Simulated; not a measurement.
A starting guess for SiC:

```yaml
crystal:
  lattice:
    - [2.53800, 0.00000, 0.00000]
    - [-1.26900, 2.19797, 0.00000]
    - [0.00000, 0.00000, 2.47696]
  atoms:
    - { symbol: Si, position: [0.00000, 0.00000, 0.00000] }
    - { symbol: C, position: [0.66667, 0.33333, 0.50000] }
```

Problem. What pressure does plane-wave PAW PBE find here?

Solution. 94.1 GPa.

Problem. Cell and atoms are relaxed under the start's symmetry. What changes?

Solution. The volume grows by 31.8 % and the energy changes by -535 meV/atom; space group P-6m2. Structure at the end of this first relaxation, on a coarse k-mesh:
```yaml
crystal:
  lattice:
    - [2.85410, 0.00000, 0.00000]
    - [-1.42705, 2.47172, 0.00000]
    - [0.00000, 0.00000, 2.58193]
  atoms:
    - { symbol: Si, position: [0.00000, 0.00000, 0.00000] }
    - { symbol: C, position: [0.66667, 0.33333, 0.50000] }
```

A made-up cell: these elements were put on the sites of a structure type; neither database checked (COD, Materials Project) lists it. It is not the phase usual at ambient conditions (space group No. 186, 216). The PBE relaxation kept the symmetry of its start; its stability against distortions is not shown here.

Potentials: the later of the program's two PAW sets.
